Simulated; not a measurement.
A starting guess for C:

```yaml
crystal:
  lattice:
    - [3.79000, 0.00000, 0.00000]
    - [0.00000, 3.79000, 0.00000]
    - [0.00000, 0.00000, 4.66100]
  atoms:
    - { symbol: C, position: [0.84942, 0.34942, 0.36595] }
    - { symbol: C, position: [0.15058, 0.65058, 0.36595] }
    - { symbol: C, position: [0.15058, 0.34942, 0.86595] }
    - { symbol: C, position: [0.84942, 0.65058, 0.86595] }
    - { symbol: C, position: [0.65058, 0.84942, 0.63405] }
    - { symbol: C, position: [0.34942, 0.15058, 0.63405] }
    - { symbol: C, position: [0.34942, 0.84942, 0.13405] }
    - { symbol: C, position: [0.65058, 0.15058, 0.13405] }
    - { symbol: C, position: [0.00000, 0.00000, 0.50000] }
    - { symbol: C, position: [0.50000, 0.50000, 0.00000] }
    - { symbol: C, position: [0.50000, 0.50000, 0.50000] }
    - { symbol: C, position: [0.00000, 0.00000, 0.00000] }
```

**Question.** What pressure and largest force component does the unnamed program at the PBE level (PAW) find here?

**Answer.** 20.6 GPa and 0.42 eV/Å.

**Question.** Cell and atoms are relaxed under the start's symmetry. What changes?

**Answer.** The volume grows by 6.8 % and the energy changes by -1220 meV/atom; space group P4_2/ncm. Structure at the end of this first relaxation, on a coarse k-mesh:
```yaml
crystal:
  lattice:
    - [3.42700, 0.00000, 0.00000]
    - [0.00000, 3.42700, 0.00000]
    - [0.00000, 0.00000, 6.08744]
  atoms:
    - { symbol: C, position: [0.83178, 0.33178, 0.35976] }
    - { symbol: C, position: [0.16822, 0.66822, 0.35976] }
    - { symbol: C, position: [0.16822, 0.33178, 0.85976] }
    - { symbol: C, position: [0.83178, 0.66822, 0.85976] }
    - { symbol: C, position: [0.66822, 0.83178, 0.64024] }
    - { symbol: C, position: [0.33178, 0.16822, 0.64024] }
    - { symbol: C, position: [0.33178, 0.83178, 0.14024] }
    - { symbol: C, position: [0.66822, 0.16822, 0.14024] }
    - { symbol: C, position: [0.00000, 0.00000, 0.50000] }
    - { symbol: C, position: [0.50000, 0.50000, 0.00000] }
    - { symbol: C, position: [0.50000, 0.50000, 0.50000] }
    - { symbol: C, position: [0.00000, 0.00000, 0.00000] }
```

The start of the workflow was typed in or built on a structure type; neither database checked (COD, Materials Project) lists it. It is not the phase usual at ambient conditions (space group No. 194, 227). The PBE relaxation kept the symmetry of its start; whether a distortion lowers the energy is not shown.

Potentials: the earlier of the program's two PAW sets.
